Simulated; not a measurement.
**Cu₄Te₂AuBr₂O₆F₅: predicting SCF behaviour**

System: Cu₄Te₂AuBr₂O₆F₅, an unrelaxed stack of two materials; the cell holds 20 atoms.

```yaml
crystal:
  lattice:
    - [6.11896, -0.10741, 0.02826]
    - [-0.17098, -7.79326, -0.09721]
    - [0.03852, 0.10131, 8.11806]
  atoms:
    - { symbol: Te, position: [0.55280, 0.47176, 0.27494] }
    - { symbol: Te, position: [0.06944, 0.94561, 0.50260] }
    - { symbol: Cu, position: [0.04337, 0.31744, 0.14635] }
    - { symbol: Cu, position: [0.56006, 0.13359, 0.57364] }
    - { symbol: O, position: [0.38124, 0.30175, 0.15997] }
    - { symbol: O, position: [0.87354, 0.18245, 0.57289] }
    - { symbol: O, position: [0.27193, 0.11216, 0.55304] }
    - { symbol: O, position: [0.78099, 0.31321, 0.20690] }
    - { symbol: Cu, position: [0.60886, 0.13173, 0.05656] }
    - { symbol: O, position: [0.03189, 0.05586, 0.23706] }
    - { symbol: O, position: [0.57110, 0.36775, 0.50577] }
    - { symbol: Br, position: [0.07333, 0.54939, 0.28680] }
    - { symbol: Br, position: [0.58881, 0.87560, 0.43167] }
    - { symbol: Au, position: [0.28260, 0.65291, 0.77404] }
    - { symbol: F, position: [0.34992, 0.46671, 0.80651] }
    - { symbol: F, position: [0.14323, 0.91021, 0.75498] }
    - { symbol: F, position: [0.75795, 0.13422, 0.77002] }
    - { symbol: F, position: [0.91009, 0.54626, 0.76979] }
    - { symbol: F, position: [0.50840, 0.80652, 0.75357] }
    - { symbol: Cu, position: [0.66239, 0.33632, 0.91251] }
```

Atoms are numbered from 1 in the order listed.

All numbers below come from an electronic-structure code, DFT, PBE, PAW, plane waves, scalar-relativistic.

```
Plane-wave cutoff : 420 eV
k-point mesh      : 2×2×2 (Γ-centred)
Occupations       : Fermi–Dirac smearing, 0.02 eV
Spin              : off
```

The starting density is a sum of atomic densities corrected by a trained network, so it is already close to self-consistency.

A semilocal functional without U tends to delocalise d and f electrons, and can give a metal where the real compound is an insulator.

Default run: converged in 21 iterations, with no gap on the k-mesh. The search for lower states is off, and runs that name a mixer don't switch to direct minimisation.

(1) Outcome with Fermi–Dirac smearing, width 0.05 eV (limit 100 iterations)?

(2) Outcome with MSR1 mixing, preconditioner LDOS (limit 100 iterations)?

(3) Outcome with linear mixing, β 0.9, no preconditioner (limit 100 iterations)?

(4) Outcome with direct minimisation (limit 150 iterations)?

(5) Rank these settings by the iterations they needed, fewest first.
A. MSR1 mixing, preconditioner LDOS
B. direct minimisation
C. Broyden, β 0.7, history 8, no preconditioner

Results:

(1) Converged in 16 iterations: free energy shifted by -2.6 meV/atom, zero-width estimate shifted by -0.7 meV/atom, forces change by up to 0.050 eV/Å.

(2) Converged in 21 iterations: the same free energy.

(3) Cut off at the time limit after 33 iterations. The run falls into a cycle of 2 steps and the residual stays around 2e+05 eV: the energy estimate swings by 5600 eV, as each step overshoots and the next one undoes it.

(4) Converged in 7 iterations: the same free energy, forces change by up to 0.001 eV/Å.

(5) B (7), A (21), C (27).

Run times: 6 timed runs behind this (inputs of 20 atoms; 1 unconverged or failed) lasted 20 s to 11 min of wall time each (median 26 s), on 2 threads of Arm Neoverse V1. Launch command: `dft run input.yaml --threads 2 --pin off --max-ram 5120MiB --backend cpu --events-out ev --progress --plain --runs-dir out`. The hosts were shared with other jobs. The program was a development build.
